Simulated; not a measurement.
YSe and its competing phases

Theory: DFT PBE, scalar-relativistic, plane waves, PAW. All cells share a 420 eV cutoff and Γ-centred k meshes spaced at most about 0.3 Å⁻¹ (about 0.25 or finer for metals, 2π included). No spin polarisation.

The zero of energy is the elements' standard structures at the same level; no fitted shifts are applied.

All energies are static (0 K, no zero-point motion). In p4/mmm, Fm-3m an odd number of electrons in the primitive cell allows no gap without spin; a larger cell or a magnetic state could open one. A magnetic state wasn't ruled out in cells without spin, among them p4/mmm. The reference form of Se is held partly by dispersion forces, which this level lacks.

The competitors are the elements and 2 reference phases of this chemical system (from databases or known types: Y2Se3, YSe), relaxed at the same level; other known phases may be missing.

The candidate was reached from: thin slice cut from a crystal along (001). The sheet is periodic along a and b; c holds vacuum.

```xyz
2
Lattice="3.9381 0.0000 0.0000 0.0000 3.9381 0.0000 0.0000 0.0000 23.8000" Properties=species:S:1:pos:R:3 pbc="T T F"
Y     1.9691    1.9691    7.0000
Se    0.0000    0.0000    7.0000
```

Q: Where does it stand against these competitors?

A: Not the lowest form: another structure of the same formula lies lower. Its formation energy is -1.062 eV/atom. The lowest competing phase at this composition is this:

```tsv
phase	space group	source	share of atoms	ΔE_f (eV/atom)
YSe	Fm-3m (No. 225)	COD	1.0000	-1.781
```

The candidate lies 0.72 eV/atom above this phase. The rivals are bulk phases, so the margin includes the cost of making a free sheet.
